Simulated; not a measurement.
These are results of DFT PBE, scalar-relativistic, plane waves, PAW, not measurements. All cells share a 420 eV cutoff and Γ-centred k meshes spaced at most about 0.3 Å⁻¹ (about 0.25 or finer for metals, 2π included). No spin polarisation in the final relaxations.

Temperature and zero-point effects are left out. All come from trial cells, and lower structures may exist.

Problem. Order these relaxed structures of Sb₂Au by energy, lowest first, with the energy over the lowest of them.
A.

```cif
data_structure
_symmetry_space_group_name_H-M 'P4/mmm'
_symmetry_Int_Tables_number 123
_cell_length_a 3.1454
_cell_length_b 3.1454
_cell_length_c 7.7433
_cell_angle_alpha 90.000
_cell_angle_beta 90.000
_cell_angle_gamma 90.000
_cell_volume 76.61
loop_
_atom_site_label
_atom_site_type_symbol
_atom_site_symmetry_multiplicity
_atom_site_Wyckoff_symbol
_atom_site_fract_x
_atom_site_fract_y
_atom_site_fract_z
_atom_site_occupancy
Sb1 Sb 2 h 0.50000 0.50000 0.28732 1
Au1 Au 1 a 0.00000 0.00000 0.00000 1
```

B.

```cif
data_structure
_symmetry_space_group_name_H-M 'P4_2/mnm'
_symmetry_Int_Tables_number 136
_cell_length_a 6.3001
_cell_length_b 6.3001
_cell_length_c 4.4569
_cell_angle_alpha 90.000
_cell_angle_beta 90.000
_cell_angle_gamma 90.000
_cell_volume 176.90
loop_
_atom_site_label
_atom_site_type_symbol
_atom_site_symmetry_multiplicity
_atom_site_Wyckoff_symbol
_atom_site_fract_x
_atom_site_fract_y
_atom_site_fract_z
_atom_site_occupancy
Sb1 Sb 4 f 0.30709 0.30709 0.00000 1
Au1 Au 2 a 0.00000 0.00000 0.00000 1
```

Solution. A (0 meV/atom), B (66 meV/atom). Forms: A P4/mmm; B anti-rutile type, P4_2/mnm. Counting Sb atoms around Au (those within 1.25 times the shortest such distance or 1.15 times the sum of covalent radii, 1.27 where that leaves under three): A has Au 8; B has Au 6. Even the lowest lies +0.19 eV/atom against the elements.

Spin–orbit coupling, which can matter for Au and Sb, is left out. Cells relaxed within their symmetry can be saddle points. The part of the Crystallography Open Database at hand lists Sb2Au in space groups No. 205, 225; no cell shown has one of them. Some types were kept out of the candidates beforehand, so the set may lack a known form.

Of two of the runs behind this (PBE cell relaxation; inputs of 3 to 6 atoms), the shorter needed 98 s of wall time and the longer 2 min, on one thread of Intel Xeon at 2.8 GHz (Skylake/Cascade Lake). Launch command: `dft run input.yaml --threads 1 --pin off --max-ram 2560MiB --backend cpu --events-out ev --progress --plain --runs-dir out`. The hosts were shared, so the times are rough. The program was a development build.
